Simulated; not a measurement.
With plane-wave PAW PBE, BaCu2S2 in the tetragonal phase (I4/mmm; Ba on 2a, Cu on 4d, S on 4e) relaxes to a = 3.913 Å, c = 12.640 Å. Ba has 8 nearest neighbours from 3.28 Å (cubic); Cu has 4 nearest neighbours from 2.41 Å (tetrahedral). Its formation energy from the elements is -0.94 eV/atom, with no fitted shifts.

It is gapped at this level: 0.58 eV (direct). The valence maximum lies at Γ and the conduction minimum at Γ. The electron mass is 0.18, 0.18, 2.0 mₑ (principal values).

The bulk modulus is 66.0 GPa.

The workflow started from a Materials Project entry (that database holds measured and hypothetical structures alike); the Crystallography Open Database copy checked does not list it. COD files the formula under space group No. 33, 62. Whether it is the stable phase at ambient conditions was not checked. The PBE relaxation kept the symmetry of its start; whether a distortion lowers the energy is not shown. The run is not spin-polarised. The references are the lowest solids computed at this level, not always the standard phases. Spin–orbit coupling is left out wherever it is not named.

Potentials: the later of the program's two PAW sets.
